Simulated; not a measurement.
ScC:
Space group Fm-3m (No. 225); a = 4.6328 Å, b = 4.6328 Å, c = 4.6328 Å, α = 90.00°, β = 90.00°, γ = 90.00°

| atom | site | symmetry | x | y | z |
|---|---|---|---|---|---|
| Sc | 4a | m-3m | 0.0000 | 0.0000 | 0.0000 |
| C | 4b | m-3m | 0.5000 | 0.5000 | 0.5000 |
(The calculation used a cell of 2 atoms; values per cell refer to that cell.)

Relaxed with PBEsol.

Question: Decompose the optical modes at the zone centre into irreducible representations, and say which are infrared and Raman allowed.

Answer: Point group m-3m: Γ_opt = T1u. Infrared: T1u. Raman: none.

Question: Assign frequencies (DFPT, plane-wave PAW PBEsol).

Answer: T1u 438 cm⁻¹.

The workflow started from a Materials Project entry (that database holds measured and hypothetical structures alike); the Crystallography Open Database copy checked does not list it. Whether it is the stable phase at ambient conditions was not checked. The PBEsol relaxation kept the symmetry of its start; of distortions, only those at the zone centre were tested. The run is not spin-polarised. As this level gives no gap, phonon frequencies hold no LO–TO term and depend on the k-mesh and smearing (Fermi–Dirac, 0.1 eV here).

Potentials: the later of the program's two PAW sets.
